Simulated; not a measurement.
TaTe:
```yaml
crystal:
  lattice:
    - [3.37740, 0.00000, 0.00000]
    - [0.00000, 3.37740, 0.00000]
    - [0.00000, 0.00000, 3.37740]
  atoms:
    - { symbol: Ta, position: [0.00000, 0.00000, 0.00000] }
    - { symbol: Te, position: [0.50000, 0.50000, 0.50000] }
```

Relaxed with PBEsol. Special points in fractions of this cell's reciprocal vectors: Γ (0.000, 0.000, 0.000); X (0.000, 0.500, 0.000); M (0.500, 0.500, 0.000); R (0.500, 0.500, 0.500).

Problem. List the band energies nearest the Fermi level at these points for PBEsol with spin–orbit coupling in a plane-wave PAW code.

Solution. In eV from the Fermi level; about four levels below and three above (degenerate sets whole), none deeper than 8.9 eV; points with the same levels are listed once.

```csv
k,below,above
Γ,-1.05 -1.05 -1.05 -1.05,1.32 1.32 1.32 1.32
X,-2.88 -2.88 -2.13 -2.13,1.65 1.65 2.87 2.87
M,-0.42 -0.42 -0.24 -0.24,0.53 0.53 1.58 1.58
R,-6.85 -6.85 -6.85 -6.85,0.64 0.64 1.97 1.97 1.97 1.97
```

Space group Pm-3m (CsCl type). The start of the workflow was typed in or built on a structure type; neither database checked (COD, Materials Project) lists it. Its standing as an ambient phase is unchecked. Symmetry was held in the PBEsol relaxation; of distortions, only those at the zone centre were tested. No spin polarisation was allowed. With an odd number of electrons in the cell and no spin polarisation, the count alone makes it a metal.

Potentials: the earlier of the program's two PAW sets. The files were generated under PBE; for other functionals the program regenerates the frozen cores, and for LDA and PBEsol the local potential too.
